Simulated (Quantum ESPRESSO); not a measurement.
**Quadrupole interaction in CO2**

```
CELL_PARAMETERS angstrom
      4.80849     0.00000     0.00000
      0.00000     4.80849     0.00000
      0.00000     0.00000     3.72806
ATOMIC_POSITIONS crystal
  C  0.50000 0.50000 0.00000
  C  0.00000 0.00000 0.50000
  O  0.17150 0.17150 0.50000
  O  0.82850 0.82850 0.50000
  O  0.32850 0.67150 0.00000
  O  0.67150 0.32850 0.00000
```
The cell comes from the Materials Project (a computed structure). It is CO2 in P4₂/mnm; whether this form has been observed was not checked. Stability against distortions was not tested. Forces on the atoms reach 0.11 eV/Å at this level.

Principal values are ordered |Vxx| ≤ |Vyy| ≤ |Vzz|, η = (Vxx − Vyy)/Vzz, and C_Q = eQVzz/h is given by its size. Cores are frozen. Against all-electron runs on small test molecules, this scheme's |Vzz| missed by +9 % on C, −2 to +6 % on O.

Quadrupole moments taken as inputs (sizes, barn, from the tables of PySCF and pymatgen): ¹⁷O 0.0256.

**Question.** What do the calculations give at each independent site (field gradients by a PBE PAW density (pw.x of a modified build of Quantum ESPRESSO, JTH datasets) with the all-electron reconstruction of Petrilli and co-workers, 22.5 Ha, k-mesh 5×5×6 through Γ)?

**Answer.** 
| site | site symmetry | Vzz (a.u.) | η_Q | ∣C_Q∣ (MHz) |
|---|---|---|---|---|
| C (atoms 1, 2) | mmm | -0.514 | 0.03 | – |
| O (atoms 3, 4, 5, 6) | m2m | 0.722 | 0.09 | 4.34 (¹⁷O) |
